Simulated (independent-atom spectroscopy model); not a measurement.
Simulated microprobe data: single-scattering Monte Carlo (8000 tracks, Dirac elastic cross sections, Joy-Luo stopping), k-ratios against notional pure-element standards, absorption on the way out, no fluorescence or Coster-Kronig feeding. H to Be give no line.

Task: At 10 keV and take-off angle 40° a compound of density 9.672 g/cm³ gives the k-ratios Sc Kα 0.131, Pd Lα 0.852. It holds only these elements. What is its simplest formula?

Result: The composition follows by iterating the matrix correction: ScPd₃, with mass fractions Sc 12.3 %, Pd 87.7 %. The matrix corrections, mass fraction over k-ratio, are Sc 0.94, Pd 1.03; the escaping fractions of the generated X-rays are Sc 0.90, Pd 0.94.

Run: 0.36 s of CPU time on 1 thread of Intel(R) Xeon(R) Processor @ 2.60GHz (shared host), peak memory 0.87 GiB. The time includes the standards where they had not yet been cached.
